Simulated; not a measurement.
A starting guess for IrOs:

```yaml
crystal:
  lattice:
    - [7.66536, 0.00000, 0.00000]
    - [0.00000, 3.83268, 0.00000]
    - [0.00000, 0.00000, 7.66536]
  atoms:
    - { symbol: Os, position: [0.00000, 0.00000, 0.00000] }
    - { symbol: Ir, position: [0.00000, 0.50000, 0.25000] }
    - { symbol: Os, position: [0.25000, 0.50000, 0.00000] }
    - { symbol: Ir, position: [0.25000, 0.00000, 0.25000] }
    - { symbol: Ir, position: [0.00000, 0.00000, 0.50000] }
    - { symbol: Ir, position: [0.00000, 0.50000, 0.75000] }
    - { symbol: Ir, position: [0.25000, 0.50000, 0.50000] }
    - { symbol: Os, position: [0.25000, 0.00000, 0.75000] }
    - { symbol: Os, position: [0.50000, 0.00000, 0.00000] }
    - { symbol: Ir, position: [0.50000, 0.50000, 0.25000] }
    - { symbol: Os, position: [0.75000, 0.50000, 0.00000] }
    - { symbol: Os, position: [0.75000, 0.00000, 0.25000] }
    - { symbol: Os, position: [0.50000, 0.00000, 0.50000] }
    - { symbol: Ir, position: [0.50000, 0.50000, 0.75000] }
    - { symbol: Ir, position: [0.75000, 0.50000, 0.50000] }
    - { symbol: Os, position: [0.75000, 0.00000, 0.75000] }
```

### Question
What pressure and largest force component does r²SCAN (plane waves, PAW) find here?

### Answer
1.1 GPa and 0.50 eV/Å.

### Question
Cell and atoms are relaxed under the start's symmetry. What changes?

### Answer
The volume grows by 0.3 % and the energy changes by -3 meV/atom; space group Pm. Structure at the end of this first relaxation, on a 5 × 9 × 5 k-mesh:
```yaml
crystal:
  lattice:
    - [7.66874, 0.00000, 0.00033]
    - [0.00000, 3.84043, 0.00000]
    - [0.00033, 0.00000, 7.66924]
  atoms:
    - { symbol: Os, position: [0.99902, 0.00000, 0.99919] }
    - { symbol: Ir, position: [0.99868, 0.50000, 0.24776] }
    - { symbol: Os, position: [0.24985, 0.50000, 0.99867] }
    - { symbol: Ir, position: [0.25114, 0.00000, 0.24727] }
    - { symbol: Ir, position: [0.99902, 0.00000, 0.50107] }
    - { symbol: Ir, position: [0.00003, 0.50000, 0.75194] }
    - { symbol: Ir, position: [0.25176, 0.50000, 0.50192] }
    - { symbol: Os, position: [0.25098, 0.00000, 0.75256] }
    - { symbol: Os, position: [0.50134, 0.00000, 0.99890] }
    - { symbol: Ir, position: [0.50119, 0.50000, 0.24908] }
    - { symbol: Os, position: [0.74978, 0.50000, 0.99978] }
    - { symbol: Os, position: [0.74928, 0.00000, 0.24730] }
    - { symbol: Os, position: [0.50063, 0.00000, 0.50113] }
    - { symbol: Ir, position: [0.50010, 0.50000, 0.75085] }
    - { symbol: Ir, position: [0.74820, 0.50000, 0.50006] }
    - { symbol: Os, position: [0.74899, 0.00000, 0.75251] }
```

The start of the workflow was typed in or built on a structure type; neither database checked (COD, Materials Project) lists it. Its standing as an ambient phase is unchecked. Symmetry was held in the r²SCAN relaxation; whether a distortion lowers the energy is not shown. The run is not spin-polarised. Spin–orbit coupling is left out wherever it is not named.

Potentials: the earlier of the program's two PAW sets. The files were generated under PBE; for other functionals the program regenerates the frozen cores, and for LDA and PBEsol the local potential too.
